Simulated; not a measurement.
Infrared lines of transverse zone-centre modes from DFT-LDA with PAW potentials:

| ω (cm⁻¹) | relative intensity |
|---|---|
| 204 | 2.8 |
| 226 | 8.3 |
| 233 | 8.7 |
| 308 | 18 |
| 322 | 0.8 |
| 521 | 11 |
| 533 | 24 |
| 582 | 9.3 |
| 822 | 100 |
| 844 | 51 |
| 919 | 1.7 |

Problem. Pick the material that matches.
(A) ZnO, rock salt
(B) GeO2, P3_221 (Ge on 3a, O on 6c)
(C) MgAl2O4, spinel
(D) LaAlO3, R-3c (La on 6a, Al on 6b, O on 18e)

Solution. B, GeO2, P3_221 (Ge on 3a, O on 6c)

The LDA relaxation kept the symmetry of its start; phonons on a q-mesh show no instability.

Potentials: the later of the program's two PAW sets.
